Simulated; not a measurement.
ScSiCN:
```
ScSiCN
1.0
    3.29423     0.00000     0.00000
   -1.64711     2.85288     0.00000
    0.00000     0.00000     5.16346
Sc Si C N
1 1 1 1
Cartesian
  0.00000   1.90192   2.70944
  1.64711   0.95096   5.13722
  0.00000   1.90192   0.42211
  1.64711   0.95096   3.34897
```

Tensor components refer to the Cartesian frame of this cell.

Question: Give the high-frequency dielectric tensor and the Born effective charge tensors of the independent atoms from DFPT, DFT-PBEsol with PAW potentials.

Answer: 
ε∞:
```
8.02  0.00  0.00
0.00  8.02  0.00
0.00  0.00  7.82
```
Z* of atom 1 (Sc), rows: field, columns: displacement, in e:
```
3.28  0.00  0.00
0.00  3.28  0.00
0.00  0.00  3.53
```
Z* of atom 2 (Si), rows: field, columns: displacement, in e:
```
3.04  0.00  0.00
0.00  3.04  0.00
0.00  0.00  2.62
```
Z* of atom 3 (C), rows: field, columns: displacement, in e:
```
-3.01   0.00   0.00
 0.00  -3.01   0.00
 0.00   0.00  -3.04
```
Z* of atom 4 (N), rows: field, columns: displacement, in e:
```
-3.32   0.00   0.00
 0.00  -3.32   0.00
 0.00   0.00  -3.11
```

Space group P3m1. The start of the workflow was typed in or built on a structure type; neither database checked (COD, Materials Project) lists it. Whether it is the stable phase at ambient conditions was not checked. Symmetry was held in the PBEsol relaxation; its stability against distortions is not shown here. The run is not spin-polarised. The volume moved by -18 % from the start of the relaxation.

Potentials: the earlier of the program's two PAW sets. The files were generated under PBE; for other functionals the program regenerates the frozen cores, and for LDA and PBEsol the local potential too.
